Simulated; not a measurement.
## Single run: LiRhPb

The command:

```bash
dft run input.yaml --threads 1 --pin off --max-ram 2560MiB --backend cpu --events-out ev --progress --plain --runs-dir out
```

input.yaml:

```yaml
crystal:
  lattice:
    - [2.337936, 4.049422, 0.0]
    - [-2.337936, 4.049422, 0.0]
    - [0.0, 0.0, 10.383328]
  atoms:
    - { symbol: Rh, position: [0.0, 0.0, 0.3334] }
    - { symbol: Rh, position: [0.0, 0.0, 0.6666] }
    - { symbol: Rh, position: [0.0, 0.0, 0.0] }
    - { symbol: Li, position: [0.3333, 0.3334, 0.196] }
    - { symbol: Li, position: [0.3334, 0.3333, 0.804] }
    - { symbol: Li, position: [0.6667, 0.6666, 0.5] }
    - { symbol: Pb, position: [0.6667, 0.6666, 0.1544] }
    - { symbol: Pb, position: [0.6666, 0.6667, 0.8456] }
    - { symbol: Pb, position: [0.3333, 0.3334, 0.5] }
  symmetry: { tolerance: 0.0003 }
kpoints:
  mp_grid: { grid: [5, 5, 2], shift: [0, 0, 0] }
magnetization:
  spin_polarized: false
scf:
  occupations: { method: fermi_dirac, width: 0.3 }
  n_extra_bands: 0
  max_iter: 75
hamiltonian:
  pseudopotentials: { kind: paw }
  xc: r2scan
basis:
  ecutwfc: 500
output:
  forces: true
  stress: true
  eigenvalues: true
```

Origin of the cell: a known structure type with other elements, at an estimated volume, so it need not be a known compound.

Output:

```
Error: inconsistent input (scf.n_extra_bands, scf.occupations.method): n_bands = 51 leaves no empty band above the 51 bands per channel that the deck's 102 electrons occupy, and the occupations search for the Fermi level (a smearing at a finite width, or tetrahedra): a level found among occupied bands alone can fill a metal as an insulator; raise scf.n_extra_bands until at least […]
```

Why did it fail?

It holds too few bands: `scf.n_extra_bands` typed as 0; `scf.occupations` typed as { method: fermi_dirac, width: 0.3 }. The program refused the input.

Run time: the run behind this (9 atoms in its input) lasted 0.27 s of wall time on one thread of Intel Xeon Platinum 8375C (Ice Lake), with a peak memory of 0.11 GiB. The host was shared, and the program was a development build.
